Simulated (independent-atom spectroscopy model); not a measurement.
Calculated thin-foil intensities (RBEB ionisation, xraylib yields and rates) for an ideal detector. Only a fixed set of main lines is modelled (Kα, Kβ; from Sc Lℓ, Lη, Lα, Lβ1-4,6,15, Lγ1-3; from Gd Mα and Mβ, which are rough), and Siegbahn partners within 80 eV are merged at their weighted mean. Lines under 0.5 % are left out. Conditions: 100 keV beam, spectrum up to 40 keV.

Question: Every element of the compound shows at least one peak. Which elements are present, and in what ratio?

| energy (keV) | relative intensity |
| --- | --- |
| 0.525 | 100.0 |
| 1.185 | 26.1 |
| 1.217 | 10.4 |
| 1.902 | 1.9 |
| 1.996 | 0.56 |
| 2.166 | 50.4 |
| 2.257 | 18.1 |
| 2.329 | 4.1 |
| 2.367 | 1.2 |
| 2.664 | 0.61 |
| 5.362 | 1.7 |
| 6.054 | 40.3 |
| 6.687 | 3.4 |
| 6.713 | 17.9 |
| 6.832 | 4.9 |
| 7.102 | 6.8 |
| 7.790 | 3.1 |
| 8.098 | 2.0 |
| 16.521 | 6.4 |
| 16.615 | 12.2 |
| 18.617 | 3.1 |

In this model the signal per atom, relative to the largest, is 0.496 for the peak at 0.525, 0.800 for the peak at 6.054, 1.00 for the peak at 2.166.

Answer: GdNbO₄. Assignments: 0.525 O Kα1,2, 1.185 Gd Mα1,2, 1.217 Gd Mβ, 1.902 Nb Lℓ, 1.996 Nb Lη, 2.166 Nb Lα1,2, 2.257 Nb Lβ1, 2.329 Nb Lβ3,4, 2.367 Nb Lβ2,15, 2.664 Nb Lγ2,3, 5.362 Gd Lℓ, 6.054 Gd Lα1,2, 6.687 Gd Lβ4, 6.713 Gd Lβ1, 6.832 Gd Lβ3, 7.102 Gd Lβ2,15, 7.790 Gd Lγ1, 8.098 Gd Lγ2,3, 16.521 Nb Kα2, 16.615 Nb Kα1, 18.617 Nb Kβ1,3. Intensity over signal per atom gives O 100.0/0.496 ≈ 200, Gd 40.3/0.800 ≈ 50, Nb 50.4/1.00 ≈ 50, in the ratio 4 : 1 : 1.
